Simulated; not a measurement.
A run. Input:

Input:
```yaml
crystal:
  lattice:
    - [0.0, 2.1607533909, 2.1607533909]
    - [2.1607533909, 0.0, 2.1607533909]
    - [2.1607533909, 2.1607533909, 0.0]
  atoms:
    - { symbol: Li, position: [0.0, 0.0, 0.0] }
kpoints:
  mp_grid: { grid: [16, 16, 16] }
  band_path:
    path:
      - [[0.0, 0.0, 0.0], [0.5, 0.0, 0.5], [0.625, 0.25, 0.625]]  # Γ-X-U
      - [[0.375, 0.375, 0.75], [0.0, 0.0, 0.0], [0.5, 0.5, 0.5], [0.5, 0.25, 0.75], [0.5, 0.0, 0.5]]  # K-Γ-L-W-X
    npoints: 18
basis: { xc_grid: 2 }
hamiltonian:
  xc: pbesol
  pseudopotentials: { kind: paw }
scf:
  n_extra_bands: 8
  convergence: { dr2_threshold: 0.0000000001 }
  occupations: { method: gaussian, width: 0.1 }
checkpoint: { write: metal.run }
output:
  forces: true
  stress: true
  eigenvalues: true
  cutoff_correction: 700 eV
  dos:
    e_range: [-15.0, 12.0]
    de: 0.05
    nscf_kmesh: { grid: [25, 25, 25] }
    projected: { site_lists: { cell: [Li] } }
```

Output (shortened):

```
Pseudopotential: Li, paw, valence charge 3
Functional definition: PBEsol
Crystal: 1 atoms, lattice volume = 20.176 Å³
Basis set: ecut = 420 eV, 411 PW (Γ), exchange–correlation on 48×48×48 points (8 copies of the dense FFT grid, shifted against one another)
Bands: 10, of which v1, the nominal top of the filled ones, is band 2 counted from 1 (1 counted from 0)
Symmetry: 48 space group operations
Space group: Fm-3m (ITA 225), of the structure as read, at distance tolerance 2.7e-5 Å
k-points: 145 of 4096
SCF iter   1: F=—  HF=-203.002798 eV  |F-HF|=—  |Δ(HF+E_count)|=         —  Δρ=1.45e-3  dr2=1.34e-4  ethr=1.77e-3  ⟨swp⟩=4.1  Hψ=8769  notcnv=0  defer=158
preconditioner: auto → none
SCF iter   2: F=—  HF=-203.002318 eV  |F-HF|=—  |Δ(HF+E_count)|=   4.80e-4  Δρ=5.59e-4  dr2=1.99e-5  ethr=4.47e-6  ⟨swp⟩=2.0  Hψ=2755  notcnv=0  defer=186
SCF iter   3: F=—  HF=-203.002237 eV  |F-HF|=—  |Δ(HF+E_count)|=   8.15e-5  Δρ=2.31e-5  dr2=9.21e-8  ethr=6.62e-7  ⟨swp⟩=2.0  Hψ=1230  notcnv=0  defer=186
SCF iter   4: F=—  HF=-203.002236 eV  |F-HF|=—  |Δ(HF+E_count)|=   9.55e-7  Δρ=1.64e-6  dr2=5.07e-10  ethr=3.07e-9  ⟨swp⟩=1.9  Hψ=1161  notcnv=0  defer=186
iter 5 did not close the SCF: its close was put off for the readings that it lacked (scf_convergence_deferred on its scf_iter line)
SCF iter   5: F=-203.002236 eV  HF=-203.002236 eV  |F-HF|=5.68e-14  |Δ(HF+E_count)|=  1.28e-10  Δρ=2.54e-8  dr2=1.12e-13  ethr=1.69e-11  ⟨swp⟩=2.1  Hψ=1170  notcnv=0  defer=186
SCF iter   6: F=-203.002236 eV  HF=-203.002236 eV  |F-HF|=2.84e-14  |Δ(HF+E_count)|=  1.71e-13  Δρ=7.75e-10  dr2=3.33e-17  ethr=1.00e-12  ⟨swp⟩=4.6  Hψ=5755  notcnv=0
SCF 1 converged in 6 iterations: F = -203.002236 eV  dr2 = 3.33e-17
NSCF: frozen V_eff on 110 k-points
NSCF: frozen V_eff on 455 k-points
SCF converged after 6 iterations
Free energy (F): -203.002236 eV
Harris-Foulkes:  -203.002236 eV  (|F-HF|=2.84e-14)
Internal energy: -203.000018 eV  (E = F + TS)
E sigma→0 (E₀):  -203.001127 eV
Entropy (-TS):   -0.002218 eV (-2.218 meV/atom)
Estimated correction to a cutoff of 700 eV: -0.000304 eV
Fermi energy:    1.012713 eV
--- Per-component energies (eV) ---
  E_band       = -90.102209
  E_kinetic    = 21.182505
  E_local      = -131.838977  (includes V_loc(G=0)·N_el)
  E_nonlocal   = -33.195030
  E_hartree    = 39.086217
  E_xc         = -9.897532
  E_vxc        = -12.814688  (∫ρ·V_xc dr)
  E_paw        = -19.589950  (= ΣΔE_a)
  E_vpaw       = -11.608461  (= ΣTr[D̂ρ^β])
  E_aug_tail   = 0.000008  (compensation charges beyond the density's cutoff)
  E_ewald      = -68.747259
  E_smearing   = -0.002218  (= −TS)
  E_closure    = 0.000000  (closes the sum)
  Σ components = -203.002236   (vs F -203.002236, Δ=0.00e0)
  [band-id]    e_kinetic+e_local+e_nonlocal+2·e_hartree+e_vxc+e_vpaw+e_augmentation_tail = -90.102209   (vs E_band -90.102209, Δ=-5.40e-8)
--- Forces (eV/Å), atoms counted from 1 ---
  atom   1  Li     0.00000000     0.00000000     0.00000000
  max |Σ_I F_I| component: 0.0 eV/Å
--- Stress (GPa, compression-positive) ---
        0.000425       0.000000       0.000000
        0.000000       0.000425       0.000000
        0.000000       0.000000       0.000425
  P = ⅓ Tr σ = 0.0004 GPa (0.004 kbar)
--- Band table (eV; the first three rows and the last of 145) ---
  k-point 0: bands = ["-44.8930", "-2.5343", "15.4974", "15.4974", "15.4974", "19.2919", "19.2919", "19.2919", "20.1697", "24.8011"]
  k-point 1: bands = ["-44.8922", "-2.4644", "14.6965", "15.3298", "15.3298", "18.6377", "19.5849", "19.5849", "21.8170", "23.8501"]
  k-point 2: bands = ["-44.8901", "-2.2545", "12.9238", "14.9562", "14.9562", "18.5531", "20.2376", "20.2376", "22.5539", "23.4283"]
  k-point 144: bands = ["-44.8674", "4.5443", "4.5443", "5.4388", "9.7966", "18.1821", "20.5283", "20.5283", "24.9713", "32.3559"]
```

Cost: very roughly 5 core-seconds on shared cores.

The workflow started from a Materials Project entry (that database holds measured and hypothetical structures alike); the Crystallography Open Database files this formula in space group No. 225, but the cells were not matched. It is not the phase usual at ambient conditions (space group No. 229). The cell was relaxed with PBEsol under the symmetry of its start; its stability against distortions is not shown here.

Potentials: the later of the program's two PAW sets.

The program is a plane-wave DFT code.
